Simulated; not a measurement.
Level: PBEsol, no spin polarisation; 420 eV; 4×4×3 (shifted by 0.5, 0.5, 0 steps) mesh; fermi-dirac occupations (width 0.1 eV); the program, fixed geometry.

Computed maps in the lattice plane spanned by a (left to right, 5.76 Å, 17 points from zero) and b (bottom to top, 5.76 Å, 17 points from zero), 60° apart, at height 0.328 along c. The fields are smooth PAW ones with compensation charges, not the true ones near nuclei.

Valence density. Digits on a logarithmic scale: 0 up to 0.03 e/Å³, each further digit a factor of 1.6, 9 from 1.3 e/Å³ up:
```
44333333444455444
66543234666643345
89864235788875346
99996435799997547
99998535798689756
79999644688668865
57999753479878974
34677653357899875
43455544335688765
55444444444456655
77765455566543445
89986555688864346
89998655799996435
79999754689999534
57999854479999743
35788753357999753
33456543334677643
```

ELF. Ten even steps from '0' (0.00) to '9' (0.88):
```
10001210121024200
66410002688510014
99973005999983027
98898205997799317
97279613992029815
79669721795006951
27999840299405981
02677641049998982
00123321102899961
23211111221136521
78752001466300013
99996101589861016
98589511698897105
89559831597389501
38989851279669810
02899851038999820
00157630002688610
```

Question: The cell is Ba₃CaTa₂O₉. Which atoms lie within 0.2 Å of this plane, and where (fractions of a and b)?

Answer: O at (0.12, 0.70), O at (0.14, 0.19), O at (0.66, 0.15), Ba at (0.67, 0.66). The whole cell:
```yaml
crystal:
  lattice:
    - [2.87595, 4.98844, -0.01663]
    - [-2.88058, 4.99112, -0.00421]
    - [-0.01558, -0.01511, 7.20535]
  atoms:
    - { symbol: Ta, position: [0.35964, 0.33374, 0.16045] }
    - { symbol: Ta, position: [0.66931, 0.68183, 0.83854] }
    - { symbol: O, position: [0.11687, 0.70196, 0.32759] }
    - { symbol: O, position: [0.13937, 0.19308, 0.31188] }
    - { symbol: O, position: [0.66291, 0.15246, 0.31609] }
    - { symbol: O, position: [0.86415, 0.34779, 0.66944] }
    - { symbol: O, position: [0.32920, 0.86286, 0.66228] }
    - { symbol: O, position: [0.86281, 0.81972, 0.68697] }
    - { symbol: Ca, position: [0.01619, 0.00352, 0.51448] }
    - { symbol: Ba, position: [0.97619, 0.00524, 0.98373] }
    - { symbol: O, position: [0.49024, 0.52743, 0.02641] }
    - { symbol: O, position: [0.00262, 0.52131, 0.00546] }
    - { symbol: O, position: [0.51652, 0.00681, 0.00285] }
    - { symbol: Ba, position: [0.37827, 0.30964, 0.66155] }
    - { symbol: Ba, position: [0.67099, 0.65622, 0.32803] }
```

Origin: a known structure type with other elements, at an estimated volume, so it need not be a known compound. Caveats: atoms or cell far from equilibrium.

Time and hardware: the run behind this (15 atoms in its input) needed 2.9 min (wall time) on one thread (processor not recorded). The program was a development build.
